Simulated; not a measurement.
This cell of ZrS₂ (CdI2 type) is off equilibrium:

```
ZrS2
1.0
    3.63482     0.00000     0.00000
   -1.81741     3.14785     0.00000
    0.00000     0.00000     5.71966
Zr S
1 2
Cartesian
  0.00000   0.00000   0.00000
  0.00000   2.09856   1.46044
  1.67316   0.90503   4.25921
```

These are PBE-D3(BJ) (plane waves to 420 eV, PAW, scalar-relativistic) values and carry that method's errors. k mesh 8×8×5 (Γ-centred), Fermi-Dirac smearing 0.05 eV. E stands for the smeared free energy. Stress and pressure are positive under compression. ZrS2 is run without spin polarisation. ZrS2 was relaxed with its symmetry unable to fall.

Question: Predict the force on every atom, in eV/Å.

Answer: 
```csv
atom,Fx,Fy,Fz
Zr1,-0.487,-0.276,0.374
S2,-0.413,-0.396,0.011
S3,0.900,0.673,-0.384
```

Question: What is the stress tensor (GPa)?

Answer: 
```
    2.0      1.5     -4.5
    1.5     -0.6     -3.6
   -4.5     -3.6      1.5
```
The pressure, a third of the trace, is 1.0 GPa.

Question: In it atom 3 sits (-0.144, -0.144, 0.000) Å away from its relaxed site. What is its energy relative to the relaxed cell?

Answer: 106 meV/cell.

(A displaced cell: forces are minus the slopes of the energy, force constants its curvatures, and phonons follow from these.)
